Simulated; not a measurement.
According to r²SCAN in a plane-wave PAW code, Te$_{2}$Ru in the orthorhombic phase (Pnnm; Te on 4g, Ru on 2a) relaxes to a = 5.334 Å, b = 6.441 Å, c = 4.039 Å. Te has 4 nearest neighbours from 2.64 Å (tetrahedral); Ru has 6 nearest neighbours from 2.64 Å (octahedral). Against the elements it lies at -402 meV/atom, with no fitted shifts.

It is gapped at this level: 0.52 eV (indirect).

The first step of the workflow began from a Materials Project structure, measured or hypothetical; the Crystallography Open Database files this formula in space group No. 58, but the cells were not matched. Whether it is the stable phase at ambient conditions was not checked. The r²SCAN relaxation kept the symmetry of its start; its stability against distortions is not shown here. The run is not spin-polarised. The references are the lowest solids computed at this level, not always the standard phases. Spin–orbit coupling is left out wherever it is not named.

Potentials: the earlier of the program's two PAW sets. The files were generated under PBE; for other functionals the program regenerates the frozen cores, and for LDA and PBEsol the local potential too.
